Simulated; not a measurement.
**Is this AsS₅ stable against decomposition?**

All numbers below come from DFT PBE, scalar-relativistic, plane waves, PAW. Settings: cutoff 420 eV, Γ-centred meshes spaced at most about 0.3 Å⁻¹, and about 0.25 Å⁻¹ or finer for metals (2π included), Gaussian smearing. No spin polarisation.

Formation energies are uncorrected and refer to the elements' standard structures at the same level.

All energies are static (0 K, no zero-point motion). No dispersion correction is applied, so the spacing and binding between layers, chains or molecules are poorly described (AsS5 I4/mcm, As2S3 P2_1/c). The reference forms of As and S are held partly by dispersion forces, which this level lacks.

The competitors are the elements and 5 reference phases of this chemical system (from databases or known types: As2S3, As4S3, As4S5, As8S9, AsS), relaxed at the same level; other known phases may be missing.

The candidate was reached from: Ga5Pd type (I4/mcm).

```yaml
crystal:
  lattice:
    - [-2.89112, 2.89112, 6.95378]
    - [2.89112, -2.89112, 6.95378]
    - [2.89112, 2.89112, -6.95378]
  atoms:
    - { symbol: As, position: [0.25000, 0.25000, 0.00000] }
    - { symbol: As, position: [0.75000, 0.75000, 0.00000] }
    - { symbol: S, position: [0.00000, 0.00000, 0.00000] }
    - { symbol: S, position: [0.50000, 0.50000, 0.00000] }
    - { symbol: S, position: [0.75791, 0.25791, 0.74477] }
    - { symbol: S, position: [0.25791, 0.51314, 0.50000] }
    - { symbol: S, position: [0.51314, 0.01314, 0.25523] }
    - { symbol: S, position: [0.01314, 0.75791, 0.50000] }
    - { symbol: S, position: [0.74209, 0.48686, 0.50000] }
    - { symbol: S, position: [0.24209, 0.74209, 0.25523] }
    - { symbol: S, position: [0.98686, 0.24209, 0.50000] }
    - { symbol: S, position: [0.48686, 0.98686, 0.74477] }
```

Question: Where does it stand against these competitors?

Answer: Not stable. Its formation energy is 0.512 eV/atom. The lowest competing mixture at this composition is this:

```csv
phase,space group,source,share of atoms,ΔE_f (eV/atom)
S,-,element,0.5833,-0.0011
As2S3,P2_1/c (No. 14),COD,0.4167,-0.142
```

The lowest database cell of S (-0.0011) lies slightly below the reference, hence the non-zero entry.

The mixture lies at -0.060 eV/atom, and the candidate lies 0.57 eV/atom above it. The candidate matches no cell in the subsets of the Crystallography Open Database and the Materials Project at hand. The margin is far too high for a likely synthesis. It holds S–S pairs (shortest 2.00 Å).
